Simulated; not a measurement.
A run. Input:

Input:
```yaml
crystal:
  lattice:
    - [3.7270533072, 0.0, 0.0]
    - [-1.8635266536, 3.2277228453, 0.0]
    - [0.0, 0.0, 14.496716]
  atoms:
    - { symbol: Mo, position: [0.3333333333, 0.6666666667, 0.25] }
    - { symbol: Mo, position: [0.6666666667, 0.3333333333, 0.75] }
    - { symbol: Te, position: [0.3333333333, 0.6666666667, 0.6275] }
    - { symbol: Te, position: [0.6666666667, 0.3333333333, 0.1275] }
    - { symbol: Te, position: [0.6666666667, 0.3333333333, 0.3725] }
    - { symbol: Te, position: [0.3333333333, 0.6666666667, 0.8725] }
kpoints:
  mp_grid: { grid: [7, 7, 2] }
hamiltonian:
  xc: r2scan
  dispersion: d4
  pseudopotentials: { kind: paw }
scf:
  occupations: { method: gaussian, width: 0.05 }
relax:
  f_tol: 0.02
  max_steps: 150
  cell: {}
output: { eigenvalues: true }
```

Output (shortened):

```
Pseudopotential: Mo, paw, valence charge 14
Pseudopotential: Te, paw, valence charge 16
Functional definition: r2SCAN
Crystal: 6 atoms, lattice volume = 174.394 Å³
Basis set: ecut = 500 eV, 4397 PW (Γ), exchange–correlation on 120×120×432 points (64 copies of the dense FFT grid, shifted against one another)
Bands: 56, of which v1, the nominal top of the filled ones, is band 46 counted from 1 (45 counted from 0)
Symmetry: 24 space group operations
Space group: P63/mmc (ITA 194), of the structure as read, at distance tolerance 5.6e-5 Å
k-points: 16 of 98
SCF 1 converged in 7 iterations: F = -37916.953123 eV  dr2 = 8.56e-8
relax step   1: F+E_penalty+E_count = -37916.95312306 eV  Δ(F+E_penalty+E_count) = +0.000e0 eV  max|allowed force component| = 5.253e-1 eV/Å  Δτ_max = 0.0000 Å  P = -6.534 GPa  Ω = 174.394 Å³  (7 SCF iters, dr2 threshold 1.00e-7 eV, accepted)
Crystal: 6 atoms, lattice volume = 156.064 Å³
Basis set: ecut = 500 eV, 4001 PW (Γ), exchange–correlation on 120×120×432 points (64 copies of the dense FFT grid, shifted against one another)
SCF 2 converged in 7 iterations: F = -37917.276784 eV  dr2 = 2.64e-7
relax step   2: F+E_penalty+E_count = -37917.27678358 eV  Δ(F+E_penalty+E_count) = -3.237e-1 eV  max|allowed force component| = 8.850e-1 eV/Å  Δτ_max = 0.0192 Å  P = +3.410 GPa  Ω = 156.064 Å³  energy of the carried Pulay correction = +3.298e-3 eV  (7 SCF …
Crystal: 6 atoms, lattice volume = 146.901 Å³
Basis set: ecut = 500 eV, 3747 PW (Γ), exchange–correlation on 120×120×432 points (64 copies of the dense FFT grid, shifted against one another)
SCF 3 converged in 8 iterations: F = -37917.147826 eV  dr2 = 2.03e-7
relax step   3: F+E_penalty+E_count = -37917.14782588 eV  Δ(F+E_penalty+E_count) = +1.290e-1 eV  max|allowed force component| = 9.202e-1 eV/Å  Δτ_max = 0.1718 Å  P = -0.521 GPa  Ω = 146.901 Å³  energy of the carried Pulay correction = +5.089e-3 eV  (8 SCF …
Crystal: 6 atoms, lattice volume = 156.528 Å³
Basis set: ecut = 500 eV, 4025 PW (Γ), exchange–correlation on 120×120×432 points (64 copies of the dense FFT grid, shifted against one another)
SCF 4 converged in 12 iterations: F = -37917.371709 eV  dr2 = 4.03e-12
relax step   4: F+E_penalty+E_count = -37917.37170909 eV  Δ(F+E_penalty+E_count) = -9.493e-2 eV  max|allowed force component| = 1.036e-1 eV/Å  Δτ_max = 0.0643 Å  P = -0.704 GPa  Ω = 156.528 Å³  energy of the carried Pulay correction = +3.210e-3 eV  (12 SCF iters, accepted)
Crystal: 6 atoms, lattice volume = 155.065 Å³
Basis set: ecut = 500 eV, 3939 PW (Γ), exchange–correlation on 120×120×432 points (64 copies of the dense FFT grid, shifted against one another)
SCF 5 converged in 6 iterations: F = -37917.374397 eV  dr2 = 1.63e-7
relax step   5: F+E_penalty+E_count = -37917.37439697 eV  Δ(F+E_penalty+E_count) = -2.688e-3 eV  max|allowed force component| = 1.024e-2 eV/Å  Δτ_max = 0.0039 Å  P = +0.049 GPa  Ω = 155.065 Å³  energy of the carried Pulay correction = +3.489e-3 eV  (6 SCF …
Crystal: 6 atoms, lattice volume = 155.322 Å³
SCF 6 converged in 6 iterations: F = -37917.374466 eV  dr2 = 4.04e-8
relax step   6: F+E_penalty+E_count = -37917.37446560 eV  Δ(F+E_penalty+E_count) = -6.863e-5 eV  max|allowed force component| = 4.926e-4 eV/Å  Δτ_max = 0.0026 Å  P = -0.004 GPa  Ω = 155.322 Å³  energy of the carried Pulay correction = +3.439e-3 eV  (6 SCF …
Crystal: 6 atoms, lattice volume = 155.322 Å³
Basis set: ecut = 500 eV, 3939 PW (Γ), exchange–correlation on 108×108×432 points (64 copies of the dense FFT grid, shifted against one another)
SCF 7 converged in 7 iterations: F = -37917.371768 eV  dr2 = 2.33e-11
relax step   7: F+E_penalty+E_count = -37917.37176798 eV  Δ(F+E_penalty+E_count) = +2.698e-3 eV  max|allowed force component| = 4.918e-4 eV/Å  Δτ_max = 0.0000 Å  P = -0.014 GPa  Ω = 155.322 Å³  stress off target by 1.69e-2 GPa  SCF on the basis re-selected at …
SCF converged after 7 iterations
Free energy (F): -37917.371768 eV
Harris-Foulkes:  -37917.371768 eV  (|F-HF|=1.46e-11)
Internal energy: -37917.371768 eV  (E = F + TS)
E sigma→0 (E₀):  -37917.371768 eV
Fermi energy:    12.244589 eV
--- Per-component energies (eV) ---
  E_band       = -1274.939343
  E_kinetic    = 1605.237328
  E_local      = -7864.772567  (includes V_loc(G=0)·N_el)
  E_nonlocal   = -953.591559
  E_hartree    = 4347.426761
  E_xc         = -818.579972
  E_vxc        = -959.895639  (∫ρ·V_xc dr)
  E_paw        = -25182.355443  (= ΣΔE_a)
  E_vpaw       = -1857.766409  (= ΣTr[D̂ρ^β])
  E_aug_tail   = -0.000147  (compensation charges beyond the density's cutoff)
  E_vtau       = 60.995895  (kinetic-family band-sum trace: ∫τ·v_τ [+ j·A + Jᵃ·Aᵃ] dr)
  E_ewald      = -9050.346471
  E_disp       = -1.086714  (pairwise vdW)
  E_core_change = 0.697015  (= ΣΔE_core)
  E_smearing   =  0.000000  (= −TS)
  E_closure    =  0.000000  (closes the sum)
  Σ components = -37917.371768   (vs F -37917.371768, Δ=0.00e0)
--- Forces (eV/Å), atoms counted from 1 ---
  atom   1  Mo     0.00000000     0.00000000     0.00000000
  atom   2  Mo     0.00000000     0.00000000     0.00000000
  atom   3  Te     0.00000000     0.00000000     0.00049181
  atom   4  Te     0.00000000     0.00000000     0.00049181
  atom   5  Te     0.00000000     0.00000000    -0.00049181
  atom   6  Te     0.00000000     0.00000000    -0.00049181
  max |Σ_I F_I| component: 9.25e-18 eV/Å
--- Stress (GPa, compression-positive) ---
       -0.016888       0.000000       0.000000
        0.000000      -0.016888       0.000000
        0.000000       0.000000      -0.008201
  P = ⅓ Tr σ = -0.0140 GPa (-0.140 kbar)
--- Band table (eV; the first three rows and the last of 16) ---
  k-point 0: bands = ["-51.0561", "-51.0561", "-25.8429", "-25.8429", "-25.8426", "-25.8426", "-25.8240", "-25.8240", "-25.8239", "-25.8239", "-25.7690", "-25.7690", "-25.7680", "-25.7680", "-25.7552", "-25.7552", "-25.7543", "-25.7543", "-25.7412", …
  k-point 1: bands = ["-51.0561", "-51.0561", "-25.8427", "-25.8427", "-25.8427", "-25.8427", "-25.8239", "-25.8239", "-25.8239", "-25.8239", "-25.7686", "-25.7686", "-25.7686", "-25.7686", "-25.7548", "-25.7548", "-25.7548", "-25.7548", "-25.7407", …
  k-point 2: bands = ["-51.0544", "-51.0544", "-25.8397", "-25.8395", "-25.8383", "-25.8381", "-25.8291", "-25.8289", "-25.8200", "-25.8198", "-25.7710", "-25.7700", "-25.7699", "-25.7692", "-25.7617", "-25.7609", "-25.7557", "-25.7547", "-25.7394", …
  k-point 15: bands = ["-51.0461", "-51.0461", "-25.8542", "-25.8542", "-25.8249", "-25.8249", "-25.8144", "-25.8144", "-25.8104", "-25.8104", "-25.7895", "-25.7895", "-25.7752", "-25.7752", "-25.7621", "-25.7621", "-25.7600", "-25.7600", "-25.7351", …
--- Relaxed structure (6 steps of the walk, 5 accepted, 1 SCFs on fresh bases) ---
  F+E_penalty+E_count = -37917.37176798 eV   max|allowed force component| = 4.918e-4 eV/Å   (the final SCF, on the basis selected at the relaxed cell)
  cell:  # Å, volume = 155.3223 Å³
    - [3.5470476819203993, 0.0, 0.0]
    - [-1.7735238409601997, 3.0718334009777712, 0.0]
    - [0.0, 0.0, 14.255061067627647]
  atoms:
    - { symbol: Mo, position: [0.33333333333333337, 0.6666666666666667, 0.25] }
    - { symbol: Mo, position: [0.6666666666666667, 0.33333333333333337, 0.7500000000000001] }
    - { symbol: Te, position: [0.33333333333333337, 0.6666666666666667, 0.6243000600501717] }
    - { symbol: Te, position: [0.6666666666666667, 0.33333333333333337, 0.12430006005017176] }
    - { symbol: Te, position: [0.6666666666666667, 0.33333333333333337, 0.3756999399498283] }
    - { symbol: Te, position: [0.33333333333333337, 0.6666666666666667, 0.8756999399498284] }
```

Cost: very roughly 70 core-seconds on shared cores.

Space group P6_3/mmc. The r²SCAN+D4 relaxation kept the symmetry of its start. No spin polarisation was allowed. Spin–orbit coupling is left out wherever it is not named.

Potentials: the later of the program's two PAW sets.

The program is a plane-wave DFT code.
